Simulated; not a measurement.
# SrCd: stiffness from a series of strains

```xyz
2
Lattice="4.0030 0.0000 0.0000 0.0000 4.0030 0.0000 0.0000 0.0000 4.0030" Properties=species:S:1:pos:R:3 pbc="T T T"
Sr    2.0015    2.0015    2.0015
Cd    0.0000    0.0000    0.0000
```

Atom numbers follow the list: Sr1, Cd2.

The conventional cell has a = 4.003 Å, b = 4.003 Å, c = 4.003 Å, α = 90.00°, β = 90.00°, γ = 90.00°. Around Sr (atom 1) lie 8 Cd at 3.47 Å. Cd (atom 2) has 8 Sr at 3.47 Å as nearest neighbours.

The cell is COD entry 2310286, as deposited and not checked against the literature; nothing was relaxed.

All numbers below come from DFT, LDA, all-electron LAPW, scalar-relativistic.

Settings: a Γ-centred 10×10×10 k mesh, Fermi–Dirac smearing of 0.08 eV, basis error target 0.5 meV/atom, no spin polarisation.

The strain is applied along the Cartesian axes of the cell as listed (γ is the engineering shear, twice εxy = εyz = εzx). Fractional coordinates are held (clamped ions).

σ is the change of stress from the unstrained cell, whose pressure is -2.06 GPa (positive in compression); in σ tension is positive, so slopes are stress–strain coefficients at that pressure. In a metal the k mesh adds noise.

Only quantities that a quadratic follows smoothly over the whole series are listed; rougher ones are left out.

| γ | σxy (GPa) |
| --- | --- |
| -0.0200 | -0.42 |
| -0.0100 | -0.20 |
| 0.0000 | 0.00 |
| 0.0200 | 0.37 |

Q: Fit the series and read off the stiffness at zero strain.

A: Least-squares fits y = p0 + p1 x + p2 x² to the rows give σxy (GPa): p1 = 19.7, p2 = -66. So C44 (clamped ions) = 20 GPa.

Q: One run, at γ = 0.0100, is withheld. Predict its row.

A: The fits give 0.19; the run gave 0.19.

Time and hardware: 5 timed runs behind this (inputs of 2 atoms) took 26 to 46 s of wall time each (median 29 s), on one thread of Arm Neoverse N1 or Arm Neoverse V2. Launch command: `dft run input.yaml --threads 1 --pin off --max-ram 3072MiB --backend cpu --events-out ev --progress --plain --runs-dir out`. The hosts were shared, and the program was a development build.
